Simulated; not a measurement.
CoF2 (rutile, P4_2/mnm) under volume change, DFT-PBE with PAW potentials, shape and atoms relaxed at each volume.

```tsv
V (Å³/atom)	E − E(relaxed) (meV/atom)	P (GPa)	gap on the k-mesh (eV)
10.927	36.7	11.89	0.41
11.287	15.4	7.23	0.47
11.648	3.7	3.31	0.52
12.008	0.0	0.00	0.57
12.368	…	…	…
12.728	…	…	…
13.089	25.3	-6.78	0.66
```

**Question.** What belongs in the gaps?

**Answer.** 
- 12.728, E − E(relaxed) (meV/atom): 12.0
- 12.728, P (GPa): -5.01
- 12.728, gap on the k-mesh (eV): 0.66
- 12.368, E − E(relaxed) (meV/atom): 3.2
- 12.368, P (GPa): -2.75
- 12.368, gap on the k-mesh (eV): 0.62

**Question.** What does a third-order Birch–Murnaghan fit give for V₀, B₀ and B′?

**Answer.** V₀ = 12.01 Å³/atom, B₀ = 99.0 GPa, B′ = 5.1.

**Question.** How does the gap respond to volume, averaged over the whole range?

**Answer.** dE_g/d ln V ≈ 1.4 eV between the smallest and largest volumes (for the gap sampled on this mesh), so compression narrows the gap. The response isn't uniform: the gap levels off at the largest volumes and changes faster than this average near equilibrium.

The workflow started from an entry of the Crystallography Open Database (COD). Its standing as an ambient phase is unchecked. Symmetry was held in the PBE relaxation, as lowered by the spin order; whether a distortion lowers the energy is not shown. Magnetic state: antiferromagnetic, chosen from 5 collinear starts compared on coarse meshes (ties went to the first, and starts can fall back to one state), not a proven ground state. No Hubbard U is applied.

Potentials: the later of the program's two PAW sets.
